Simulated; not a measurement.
Phonons of LiCa$_{2}$CuN$_{2}$ (space group P4_2/mnm) at Γ.

LiCa2CuN2 (space group P4_2/mnm)

```yaml
crystal:
  lattice:
    - [5.17069, 0.00000, 0.00000]
    - [0.00000, 5.17069, 0.00000]
    - [0.00000, 0.00000, 6.44417]
  atoms:
    - { symbol: Li, position: [0.50000, 0.50000, 0.50000] }
    - { symbol: Li, position: [0.00000, 0.00000, 0.00000] }
    - { symbol: Ca, position: [0.00000, 0.50000, 0.25000] }
    - { symbol: Ca, position: [0.00000, 0.50000, 0.75000] }
    - { symbol: Ca, position: [0.50000, 0.00000, 0.25000] }
    - { symbol: Ca, position: [0.50000, 0.00000, 0.75000] }
    - { symbol: Cu, position: [0.50000, 0.50000, 0.00000] }
    - { symbol: Cu, position: [0.00000, 0.00000, 0.50000] }
    - { symbol: N, position: [0.24807, 0.75193, 0.50000] }
    - { symbol: N, position: [0.75193, 0.24807, 0.50000] }
    - { symbol: N, position: [0.74807, 0.74807, 0.00000] }
    - { symbol: N, position: [0.25193, 0.25193, 0.00000] }
```

Computed with LDA (plane waves to 420 eV, PAW, scalar-relativistic). DFPT wavenumbers on a 6×6×4 k mesh, in cm⁻¹; i marks imaginary ones, q is in fractions of the reciprocal vectors of the cell shown, and the three acoustic modes at Γ are left out. The non-analytic (LO-TO) term is not included, so polar modes at Γ have their transverse values. LiCa2CuN2 is run without spin polarisation. LiCa2CuN2 was relaxed with its symmetry unable to fall. This structure of LiCa2CuN2 comes from the Materials Project and wasn't matched to a measured cell, so whether it has been observed is unchecked.

```csv
q,wavenumbers (cm⁻¹)
Γ,"133 (×2), 134, 156, 174 (×2), 184, 188 (×2), 215 (×2), 216 (×2), 237, 272, 278, 291 (×2), 332, 345, 351, 354 (×2), 380 (×2), 401, 435, 553 (×2), 672, 691, 779 (×2)"
```

The structure shows no imaginary mode at these points (lowest 133 cm⁻¹ at Γ); other wave vectors were not tested.

Highest mode: 779 cm⁻¹ at Γ.
